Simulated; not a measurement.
Input:

Starting cell, Sn (beta-Sn type, space group I4_1/amd):

```xyz
2
Lattice="-2.9166 2.9166 1.5790 2.9166 -2.9166 1.5790 2.9166 2.9166 -1.5790" Properties=species:S:1:pos:R:3 pbc="T T T"
Sn     0.0000     2.9166     0.7895
Sn     0.0000     0.0000     0.0000
```

Two-dimensional scan of atom 2 (Sn, nearest neighbour Sn at 3.022 Å; its periodic images, 3.158 Å or more away, move with it): u runs along (0.707, 0.707, 0.000), v along (0.000, 0.000, 1.000) (Cartesian). Cell and other atoms are fixed.

All values below come from PBEsol (plane waves to 420 eV, PAW, scalar-relativistic). k mesh 13×13×13 (Γ-centred), Fermi-Dirac smearing 0.05 eV. E stands for the smeared free energy. With partly filled bands, energies and forces of such displacements shift with the k mesh and the smearing. Sn was relaxed with its symmetry unable to fall. The PAW data are the program's earlier set. ΔE is measured from the undisplaced structure. Axes are in Å.

The scan covers u from -0.450 to 0.450 Å in 5 points and v from -0.450 to 0.450 Å in 5 points.

Task: Is the undisplaced position a minimum, a maximum or a saddle of this map?

Result: A minimum.

Task: In which direction of the plane is the atom held most weakly?

Result: Along v.

Task: What are the two principal curvatures of the energy at the centre?

Result: 0.4 and 3.8 eV/Å².

(For displaced atoms, the force is minus the slope of the energy, and its curvature is a force constant, which sets phonon frequencies.)
